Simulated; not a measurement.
The relaxed structure here is a generated cell of Ga: the first start was made by placing the elements on the sites of a structure type, and the end was not matched to a known phase here, so it may be hypothetical. Known forms of Ga include space group No. 64.

One stationary structure of Ga. Space group I4/mmm (No. 139). All values below come from r2SCAN (plane waves to 500 eV, PAW, scalar-relativistic).

Space group I4/mmm (No. 139); a = b = 6.4841 Å, c = 4.5307 Å, α = β = γ = 90.00°

```
atom  site  symmetry       x       y       z
----  ----  --------  ------  ------  ------
Ga      8h      m.2m  0.1987  0.1987  0.0000
```
(The calculation used a cell of 4 atoms; values per cell refer to that cell.)

For Ga, the volume per atom is 23.81 Å³ and the density is 4.86 g/cm³. The band gap is zero (metallic) and the density of states at the Fermi level comes out as about 0.50 states/eV/atom (0.05 eV Fermi–Dirac broadening, 13×13×13 k-mesh). The shortest distances comes out as Ga–Ga 2.45 Å and the k-mesh is 13×13×13.

Band energies at high-symmetry points (eV from the Fermi level; labels of this space group; no spin-orbit coupling), from −5 eV up to 3.6 eV:

| point | energies |
|---|---|
| Γ | -2.89 -2.89 -0.32 -0.32 -0.10 2.14 2.25 2.25 |
| X | -2.11 -2.02 -0.88 -0.59 -0.07 1.05 2.15 2.42 |
| M | -3.40 -2.33 0.20 1.58 |
| Z | -3.46 -2.89 -0.90 2.08 2.08 3.31 |
| Z0 | -3.46 -2.89 -0.90 2.08 2.08 3.31 |
| P | -0.03 0.64 1.18 1.18 |
| N | -4.21 -1.86 -0.89 0.08 2.01 3.05 |

No spin polarisation in the result.

The run could not lose the symmetry of its start: the end is stationary, and may be a saddle point rather than a minimum.
